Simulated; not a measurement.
Input file for the program:

Input:
```yaml
crystal:
  lattice:
    - [3.2807961383, 0.0, 0.0]
    - [-1.6403980691, 2.8412528004, 0.0]
    - [0.0, 0.0, 42.0]
  periodic: [true, true, false]
  atoms:
    - { symbol: O, position: [0.0, 0.0, 0.5933446] }
    - { symbol: Ga, position: [0.3333333333, 0.6666666667, 0.4240406] }
    - { symbol: O, position: [0.3333333333, 0.6666666667, 0.4686051] }
    - { symbol: Zn, position: [0.6666666667, 0.3333333333, 0.5706646] }
    - { symbol: O, position: [0.6666666667, 0.3333333333, 0.5241242] }
    - { symbol: In, position: [0.0, 0.0, 0.4963686] }
    - { symbol: O, position: [0.0, 0.0, 0.4066554] }
kpoints:
  mp_grid: { grid: [12, 12, 1] }
basis: { xc_grid: 2 }
hamiltonian:
  xc: pbe
  pseudopotentials: { kind: paw }
scf:
  occupations: { method: gaussian, width: 0.05 }
relax:
  f_tol: 0.02
  max_steps: 150
  cell: {}
output:
  eigenvalues: true
```

Output (shortened):

```
Relaxation: its limit of steps is 150 (relax.max_steps)
Pseudopotentials: kind: paw
Pseudopotential: O, paw, valence charge 6
Pseudopotential: Ga, paw, valence charge 13
Pseudopotential: Zn, paw, valence charge 12
Pseudopotential: In, paw, valence charge 13
Functional definition: PBE
Crystal: 7 atoms, lattice volume = 391.506 Å³
Basis set: ecut = 420 eV, 7785 PW (Γ), exchange–correlation on 48×48×576 points (8 copies of the dense FFT grid, shifted against one another)
Bands: 38, of which v1, the nominal top of the filled ones, is band 31 counted from 1 (30 counted from 0)
Symmetry: 6 space group operations
Space group: P3m1 (ITA 156), of the structure as read, at distance tolerance 7.3e-5 Å
k-points: 19 of 144 (time reversal used)
Initial wavefunctions: pseudopotential atomic-orbital guess
Eigensolver: davidson
Functional: x = pbe(κ = 0.804, μ = 0.2195149727645171), c = pbe(β = 0.06672455060314922)
all-band conjugate gradients solve this SCF's bands
SCF 1 converged in 14 iterations: F = -14968.556090 eV  dr2 = 1.56e-9
relax step   1: F+E_penalty+E_count = -14968.55608984 eV  Δ(F+E_penalty+E_count) = +0.000e0 eV  max|allowed force component| = 3.551e0 eV/Å  Δτ_max = 0.0000 Å  P = -5.904 N/m  Ω = 391.506 Å³  fix = [c, alpha, beta]  reactions: c +0.000 N/m  (14 SCF iters, dr2 …
density extrapolation: transplant  |δρ|_rms = 2.912e-2 e/Å³  SAD shift = 1.312e-1 e/Å³
Crystal: 7 atoms, lattice volume = 394.796 Å³
Basis set: ecut = 420 eV, 7857 PW (Γ), exchange–correlation on 48×48×576 points (8 copies of the dense FFT grid, shifted against one another)
Initial density: handed on by an earlier stage of this run
Initial wavefunctions: those handed on with the density
SCF 2 converged in 14 iterations: F = -14969.409763 eV  dr2 = 3.84e-8
relax step   2: F+E_penalty+E_count = -14969.40976318 eV  Δ(F+E_penalty+E_count) = -8.537e-1 eV  max|allowed force component| = 2.668e0 eV/Å  Δτ_max = 0.1946 Å  P = -5.490 N/m  Ω = 394.796 Å³  energy of the carried Pulay correction = -3.039e-3 eV  fix = [c, …
density extrapolation: transplant  |δρ|_rms = 2.980e-2 e/Å³  SAD shift = 3.142e-1 e/Å³
Crystal: 7 atoms, lattice volume = 389.837 Å³
Basis set: ecut = 420 eV, 7761 PW (Γ), exchange–correlation on 48×48×576 points (8 copies of the dense FFT grid, shifted against one another)
SCF 3 converged in 13 iterations: F = -14970.011058 eV  dr2 = 8.97e-9
relax step   3: F+E_penalty+E_count = -14970.01105801 eV  Δ(F+E_penalty+E_count) = -6.013e-1 eV  max|allowed force component| = 6.594e-1 eV/Å  Δτ_max = 0.1948 Å  P = -0.180 N/m  Ω = 389.837 Å³  energy of the carried Pulay correction = +1.552e-3 eV  fix = [c, …
density extrapolation: transplant  |δρ|_rms = 3.112e-2 e/Å³  SAD shift = 1.025e-1 e/Å³
Crystal: 7 atoms, lattice volume = 390.299 Å³
SCF 4 converged in 11 iterations: F = -14970.062005 eV  dr2 = 7.26e-9
relax step   4: F+E_penalty+E_count = -14970.06200466 eV  Δ(F+E_penalty+E_count) = -5.095e-2 eV  max|allowed force component| = 3.740e-1 eV/Å  Δτ_max = 0.1435 Å  P = +1.170 N/m  Ω = 390.299 Å³  energy of the carried Pulay correction = +1.121e-3 eV  fix = [c, …
density extrapolation: transplant  |δρ|_rms = 3.140e-2 e/Å³  SAD shift = 4.626e-2 e/Å³
Crystal: 7 atoms, lattice volume = 392.975 Å³
Basis set: ecut = 420 eV, 7821 PW (Γ), exchange–correlation on 48×48×576 points (8 copies of the dense FFT grid, shifted against one another)
SCF 5 converged in 11 iterations: F = -14970.068666 eV  dr2 = 3.08e-10
relax step   5: F+E_penalty+E_count = -14970.06866607 eV  Δ(F+E_penalty+E_count) = -6.661e-3 eV  max|allowed force component| = 7.862e-2 eV/Å  Δτ_max = 0.0206 Å  P = -0.105 N/m  Ω = 392.975 Å³  energy of the carried Pulay correction = -1.360e-3 eV  fix = [c, …
density extrapolation: transplant  |δρ|_rms = 3.132e-2 e/Å³  SAD shift = 3.089e-2 e/Å³
Crystal: 7 atoms, lattice volume = 392.831 Å³
SCF 6 converged in 7 iterations: F = -14970.069794 eV  dr2 = 5.93e-8
relax step   6: F+E_penalty+E_count = -14970.06979425 eV  Δ(F+E_penalty+E_count) = -1.128e-3 eV  max|allowed force component| = 7.554e-2 eV/Å  Δτ_max = 0.0169 Å  P = +0.050 N/m  Ω = 392.831 Å³  energy of the carried Pulay correction = -1.227e-3 eV  fix = [c, …
density extrapolation: transplant  |δρ|_rms = 3.137e-2 e/Å³  SAD shift = 3.175e-2 e/Å³
Crystal: 7 atoms, lattice volume = 392.440 Å³
Basis set: ecut = 420 eV, 7797 PW (Γ), exchange–correlation on 48×48×576 points (8 copies of the dense FFT grid, shifted against one another)
SCF 7 converged in 6 iterations: F = -14970.070768 eV  dr2 = 2.92e-7
relax step   7: F+E_penalty+E_count = -14970.07076777 eV  Δ(F+E_penalty+E_count) = -9.735e-4 eV  max|allowed force component| = 3.046e-2 eV/Å  Δτ_max = 0.0152 Å  P = -0.107 N/m  Ω = 392.440 Å³  energy of the carried Pulay correction = -8.651e-4 eV  fix = [c, …
density extrapolation: transplant  |δρ|_rms = 3.135e-2 e/Å³  SAD shift = 4.099e-3 e/Å³
Crystal: 7 atoms, lattice volume = 392.225 Å³
SCF 8 converged in 8 iterations: F = -14970.070984 eV  dr2 = 2.94e-8
relax step   8: F+E_penalty+E_count = -14970.07098436 eV  Δ(F+E_penalty+E_count) = -2.166e-4 eV  max|allowed force component| = 3.524e-2 eV/Å  Δτ_max = 0.0031 Å  P = +0.046 N/m  Ω = 392.225 Å³  energy of the carried Pulay correction = -6.660e-4 eV  fix = [c, …
density extrapolation: transplant  |δρ|_rms = 3.137e-2 e/Å³  SAD shift = 2.084e-3 e/Å³
Crystal: 7 atoms, lattice volume = 392.269 Å³
SCF 9 converged in 6 iterations: F = -14970.070993 eV  dr2 = 2.55e-8
relax step   9: F+E_penalty+E_count = -14970.07099288 eV  Δ(F+E_penalty+E_count) = -8.525e-6 eV  max|allowed force component| = 2.646e-3 eV/Å  Δτ_max = 0.0015 Å  P = +0.008 N/m  Ω = 392.269 Å³  energy of the carried Pulay correction = -7.065e-4 eV  fix = [c, …
Crystal: 7 atoms, lattice volume = 392.269 Å³
Initial wavefunctions: pseudopotential atomic-orbital guess (no wavefunctions were taken with the density)
SCF 10 converged in 9 iterations: F = -14970.071655 eV  dr2 = 1.59e-12
relax step  10: F+E_penalty+E_count = -14970.07165472 eV  Δ(F+E_penalty+E_count) = -6.618e-4 eV  max|allowed force component| = 2.688e-3 eV/Å  Δτ_max = 0.0000 Å  P = +0.013 N/m  Ω = 392.269 Å³  fix = [c, alpha, beta]  reactions: c +0.000 N/m  stress off …
SCF converged after 9 iterations
Free energy (F): -14970.071655 eV
Harris-Foulkes:  -14970.071655 eV  (|F-HF|=8.47e-9)
Internal energy: -14970.069290 eV  (E = F + TS)
E sigma→0 (E₀):  -14970.070472 eV
Entropy (-TS):   -0.002365 eV (-0.338 meV/atom)
Fermi energy:    -5.221523 eV
--- Per-component energies (eV) ---
  E_band       = -904.918998
  E_kinetic    = 1187.615612
  E_local      = -283687.000206  (includes V_loc(G=0)·N_el)
  E_nonlocal   = 1611.676620
  E_hartree    = 140919.986996
  E_xc         = -711.257290
  E_vxc        = -579.370092  (∫ρ·V_xc dr)
  E_paw        = -8618.452705  (= ΣΔE_a)
  E_vpaw       = -1277.824426  (= ΣTr[D̂ρ^β])
  E_aug_tail   = 0.009370  (compensation charges beyond the density's cutoff)
  E_ewald      = 134327.352313
  E_smearing   = -0.002365  (= −TS)
  E_closure    = 0.000000  (closes the sum)
  Σ components = -14970.071655   (vs F -14970.071655, Δ=0.00e0)
--- Forces (eV/Å), atoms counted from 1 ---
  atom   1  O      0.00000000     0.00000000     0.00030990
  atom   2  Ga     0.00000000     0.00000000    -0.00238626
  atom   3  O      0.00000000     0.00000000     0.00268804
  atom   4  Zn     0.00000000     0.00000000     0.00012247
  atom   5  O      0.00000000     0.00000000    -0.00023162
  atom   6  In     0.00000000     0.00000000     0.00011562
  atom   7  O      0.00000000     0.00000000    -0.00061736
  max |Σ_I F_I| component: 7.84e-7 eV/Å
--- 2D stress c σ (N/m, compression-positive) ---
        0.012818       0.000000       0.000000
        0.000000       0.012818       0.000000
        0.000000       0.000000       0.000000
  P = ½ c Tr σ = 0.0128 N/m
  The stress holds the Pulay correction. Without it, at fixed plane waves: P = -0.6018 N/m
  The stress includes an estimate of the error left by incomplete SCF convergence (largest component  0.0000 N/m; it does not cover the PAW one-centre terms).
--- Band table (eV; the first three rows and the last of 19) ---
  k-point 0: bands = ["-25.6750", "-24.6729", "-23.5973", "-22.2615", "-21.0354", "-21.0354", "-20.7591", "-20.7591", "-20.4745", "-19.3601", "-19.3601", "-19.1175", "-18.9426", "-18.9426", "-12.4244", "-11.0226", "-11.0226", "-10.1771", "-9.7402", "-9.7402", …
  k-point 1: bands = ["-25.6437", "-24.6381", "-23.6121", "-22.2326", "-21.0237", "-21.0227", "-20.7656", "-20.7599", "-20.4757", "-19.3345", "-19.3265", "-19.0947", "-18.9458", "-18.9235", "-12.4090", "-11.0335", "-10.9787", "-10.2222", "-10.0663", …
  k-point 2: bands = ["-25.5581", "-24.5453", "-23.6478", "-22.1525", "-20.9918", "-20.9824", "-20.7816", "-20.7619", "-20.4716", "-19.2681", "-19.2543", "-19.0701", "-18.9496", "-18.8180", "-12.4328", "-11.0489", "-10.8524", "-10.7304", "-10.3115", …
  k-point 18: bands = ["-25.1632", "-24.2295", "-23.6566", "-21.7482", "-20.8859", "-20.8146", "-20.8030", "-20.6564", "-20.2837", "-19.0660", "-19.0454", "-18.9331", "-18.8167", "-18.1240", "-13.4852", "-12.2084", "-11.6184", "-10.6786", "-10.4690", …
  ° read free of the cell's end (the report's vacuum.weakly_bound_levels)
  band table: 38 of 38 bands, residual norms ≤ 1.0e-3 eV
--- Relaxed structure (9 steps of the walk, 9 accepted, 1 SCFs on fresh bases) ---
  F+E_penalty+E_count = -14970.07165472 eV   max|allowed force component| = 2.688e-3 eV/Å   (the final SCF, on the basis selected at the relaxed cell)
to start a new deck from the relaxed geometry:
  cell:  # Å, volume = 392.2685 Å³
    - [3.2839895000439117, -2.8895704567417918e-11, 5.279695260138004e-128]
    - [-1.6419947499969314, 2.844018332813833, -1.3027832641298392e-127]
    - [6.758944828449085e-127, -1.535573921516117e-126, 42.0]
  atoms:
    - { symbol: O, position: [0.0, 0.0, 0.5810746009933134] }
    - { symbol: Ga, position: [0.3333333333333333, 0.6666666666666667, 0.4244507840923905] }
    - { symbol: O, position: [0.3333333333333333, 0.6666666666666667, 0.4682934368070069] }
    - { symbol: Zn, position: [0.6666666666666666, 0.33333333333333337, 0.5769239157094767] }
    - { symbol: O, position: [0.6666666666666666, 0.33333333333333337, 0.5216690665522277] }
    - { symbol: In, position: [0.0, 0.0, 0.4997361893752541] }
    - { symbol: O, position: [0.0, 0.0, 0.4116551064703313] }
```

Cost: around 9 core-minutes (rough) on shared cores.

The layer was typed in or built on a layer type; whether it exists free-standing was not checked. The PBE relaxation kept the symmetry of its start; whether a distortion lowers the energy is not shown. Scalar-relativistic: spin–orbit coupling is off unless named, which matters more the heavier the elements.

Potentials: the later of the program's two PAW sets.

The program is a plane-wave DFT code.
